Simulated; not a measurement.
A generated, hypothetical cell of Rb2NiO2, with flat square NiO2 sheets (the known form shares the space group but has linear O–Ni–O units): I4/mmm (No. 139), tI10; a = b = 4.2519 Å, c = 10.2717 Å, α = β = γ = 90.00°; Ni 2b (0.000, 0.000, 0.500); O 4c (0.000, 0.500, 0.000); Rb 4d (0.000, 0.500, 0.250). Computed with r2SCAN (plane waves to 500 eV, PAW, scalar-relativistic). Element references, the lowest calculated here: Rb (C2/m, not the ambient bcc form), Ni (Fm-3m, ferromagnetic), O (C2/m, ferromagnetic, forced by one molecule a cell; α-O2 is antiferromagnetic); gases are represented by their molecular solids.

Total energies (eV/atom, σ → 0; comparable only within this code, potentials and settings):

| phase | E (eV/atom) |
|---|---|
| Rb2NiO2 (I4/mmm) | -2706.877 |
| Rb (C2/m) | -3277.996 |
| Ni (Fm-3m) | -5845.291 |
| O (C2/m) | -566.007 |

### Question
What is the formation energy of this I4/mmm form of Rb2NiO2 from the elements?

### Answer
E_f = -2706.877 − [2 × (-3277.996) + 1 × (-5845.291) + 2 × (-566.007)] / 5 = -0.22 eV/atom (-1.1 eV per formula unit).

This is not the formation energy of the real compound. The hypothetical cell is far from stable: at the same level, NiO with elemental Rb and O is already lower in energy.

Static energies, no anion corrections, no zero-point energy. Values are rounded to 0.01 eV/atom. The Rb2NiO2 cell is not the ambient phase, and as it was relaxed within its start's symmetry, it can be a saddle point. Spin state reached: ferromagnetic (net 0.28 μB/atom); other spin orders were not run from this start. r2SCAN tends to overstate moments in metals. No Hubbard U is applied. A magnetic insulating state can be missed without it.
